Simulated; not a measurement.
BiTePd in space group P2_13 (No. 198; Bi on 4a, Te on 4a, Pd on 4a) at seven volumes, the unnamed program at the PBEsol level (PAW), atoms relaxed at each in a fixed cubic cell. One row is withheld.

```tsv
V (Å³/atom)	P (GPa)
22.257	10.47
22.991	6.34
23.725	2.89
24.459	0.00
25.193	?
25.926	-4.39
26.660	-6.05
```

Fit the shown pressures and predict the withheld one.

Third-order Birch–Murnaghan: P = (3/2)B₀(x^(7/2) − x^(5/2))[1 + (3/4)(B′ − 4)(x − 1)] with x = (V₀/V)^(2/3). Least squares on the six rows gives V₀ = 24.461 Å³/atom, B₀ = 87.36 GPa, B′ = 5.05. At V = 25.193, x = 0.9805 and P = -2.39 GPa. The run itself gave -2.40 GPa.

The workflow started from a Materials Project entry (that database holds measured and hypothetical structures alike); the Crystallography Open Database copy checked does not list it. Whether it is the stable phase at ambient conditions was not checked. The PBEsol relaxation kept the symmetry of its start; its stability against distortions is not shown here. The run is not spin-polarised. Spin–orbit coupling is left out wherever it is not named.

Potentials: the later of the program's two PAW sets.
